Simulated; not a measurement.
A starting guess for TePb:

```yaml
crystal:
  lattice:
    - [0.00000, 3.31761, 3.31761]
    - [3.31761, 0.00000, 3.31761]
    - [3.31761, 3.31761, 0.00000]
  atoms:
    - { symbol: Te, position: [0.00000, 0.00000, 0.00000] }
    - { symbol: Pb, position: [0.50000, 0.50000, 0.50000] }
```

What pressure does r²SCAN (plane waves, PAW) find here?

-1.7 GPa.

Cell and atoms are relaxed under the start's symmetry. What changes?

The volume shrinks by 4.4 % and the energy changes by -9 meV/atom; space group Fm-3m. Structure at the end of this first relaxation, on a coarse k-mesh:
```yaml
crystal:
  lattice:
    - [0.00000, 3.26852, 3.26852]
    - [3.26852, 0.00000, 3.26852]
    - [3.26852, 3.26852, 0.00000]
  atoms:
    - { symbol: Te, position: [0.00000, 0.00000, 0.00000] }
    - { symbol: Pb, position: [0.50000, 0.50000, 0.50000] }
```

The cell was relaxed with r²SCAN under the symmetry of its start. Scalar-relativistic: spin–orbit coupling is off unless named, which matters more the heavier the elements.

Potentials: the later of the program's two PAW sets.
